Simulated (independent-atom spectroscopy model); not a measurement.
Calculated for a thin film: kinematic factor at the mean atomic weight, Rutherford cross section in the laboratory frame with L'Ecuyer screening, area = atoms × cross section. Energy loss, isotope splitting and nuclear resonances are left out, resolution is ideal, and atoms about as light as the ion give no peak. Conditions: 0.2 MeV ¹H ions, scattering angle 165°.

Problem. Which composition gives this spectrum?

```csv
energy (keV),relative intensity
156.1,1.9
176.8,7.7
187.9,25.0
194.5,100.0
```

In this model the signal per atom, relative to the largest, is 0.0193 for the peak at 156.1, 0.0770 for the peak at 176.8, 0.250 for the peak at 187.9, 1.00 for the peak at 194.5.

A. PrCuSO
B. Pr₂Cu₂SO
C. Pr₂CuS₂O₂
D. Pr₂Cu₂S₂O

Solution. A. Assignments: 156.1 O, 176.8 S, 187.9 Cu, 194.5 Pr. Intensity over signal per atom gives O 1.9/0.0193 ≈ 100, S 7.7/0.0770 ≈ 100, Cu 25.0/0.250 ≈ 100, Pr 100.0/1.00 ≈ 100, in the ratio 1 : 1 : 1 : 1.
